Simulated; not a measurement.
An elastic tensor (GPa, Voigt order, standard axes) from the unnamed program at the PBEsol level (PAW):

```
 296  72.7  47.0   0.0   0.0   0.0
72.7   228  31.6   0.0   0.0   0.0
47.0  31.6   307   0.0   0.0   0.0
 0.0   0.0   0.0   131   0.0   0.0
 0.0   0.0   0.0   0.0  57.4   0.0
 0.0   0.0   0.0   0.0   0.0  72.8
```

Which of these materials gives this?
A) Si2N2O, Cmc2_1 (Si on 8b, N on 8b, O on 4a)
B) SiO2, Pbcn (Si on 4c, O on 8d)
C) BaMgF4, Cmc2_1 (Pearson symbol oS24)
D) TiO2, Pbca (Ti on 8c, O on 8c, O on 8c)

A, Si2N2O, Cmc2_1 (Si on 8b, N on 8b, O on 4a)

The workflow started from a Materials Project entry (that database holds measured and hypothetical structures alike); the Crystallography Open Database files this formula in space group No. 36, but the cells were not matched. Whether it is the stable phase at ambient conditions was not checked. The cell was relaxed with PBEsol under the symmetry of its start; whether a distortion lowers the energy is not shown.

Potentials: the earlier of the program's two PAW sets. The files were generated under PBE; for other functionals the program regenerates the frozen cores, and for LDA and PBEsol the local potential too.
